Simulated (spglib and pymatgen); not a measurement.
Space group F-43m (No. 216); a = b = c = 4.870 Å, α = β = γ = 90.00°

```json
[
 {"atom": "Be", "site": "4a", "symmetry": "-43m", "x": "0.0000", "y": "0.0000", "z": "0.0000"},
 {"atom": "S", "site": "4d", "symmetry": "-43m", "x": "0.7500", "y": "0.7500", "z": "0.7500"}
]
```

Problem. How many optical modes are there at Γ, of which symmetry, and which show in IR and Raman spectra?

Solution. Point group -43m, 2 atoms in the primitive cell, 6 modes. Γ = 2T2. Acoustic: T2. IR active: T2. Raman active: T2. Silent: none. (Labels as in phonopy's character tables, standard setting.)

Structure: Materials Project mp-422, relaxed with DFT. Analysis: spglib and pymatgen, 0.01 Å.
